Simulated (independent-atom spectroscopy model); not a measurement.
**X-ray reflectivity of ZrO₂ / V / InSb / GaAs**

Calculated: specular X-ray reflectivity by Parratt recursion with Névot-Croce roughness and Henke factors; no beam divergence or background; θ is the grazing angle of incidence, not 2θ. Photon energy 8047.8 eV; layers from the top.

```tsv
layer	density (g/cm³)	thickness (nm)	roughness of its top (nm)
ZrO₂	5.2	4.75	0.69
V	5.93	2.36	0.79
InSb	5.41	28.6	0.79
GaAs	5.32	substrate	0.67
```

```
θ (°)  log₁₀ R
 0.08    -0.01
 0.11    -0.02
 0.14    -0.02
 0.17    -0.03
  0.2    -0.04
 0.23    -0.05
 0.26    -0.07
 0.29    -0.13
 0.32    -0.34
 0.35    -0.69
 0.38    -0.90
 0.41    -1.18
 0.44    -1.37
 0.47    -1.56
  0.5    -1.84
 0.53    -2.04
 0.56    -2.20
 0.59    -2.47
 0.62    -2.73
 0.65    -2.78
 0.68    -2.90
 0.71    -3.07
 0.74    -3.03
 0.77    -2.97
  0.8    -3.05
 0.83    -3.10
 0.86    -3.06
 0.89    -3.07
 0.92    -3.17
 0.95    -3.26
 0.98    -3.27
 1.01    -3.33
 1.04    -3.47
 1.07    -3.61
  1.1    -3.66
 1.13    -3.74
 1.16    -3.92
 1.19    -4.10
 1.22    -4.16
 1.25    -4.24
 1.28    -4.43
 1.31    -4.58
 1.34    -4.56
 1.37    -4.59
  1.4    -4.73
 1.43    -4.81
 1.46    -4.75
 1.49    -4.77
 1.52    -4.90
 1.55    -4.98
 1.58    -4.96
 1.61    -4.99
 1.64    -5.14
 1.67    -5.26
  1.7    -5.26
 1.73    -5.31
 1.76    -5.46
 1.79    -5.60
 1.82    -5.60
 1.85    -5.63
```

The reflectivity stays below one half from 0.32° on. Away from its ends the grid shows 4 minima deeper than 0.02 in log₁₀ R, and log₁₀ R is -5.6 at 1.85°.
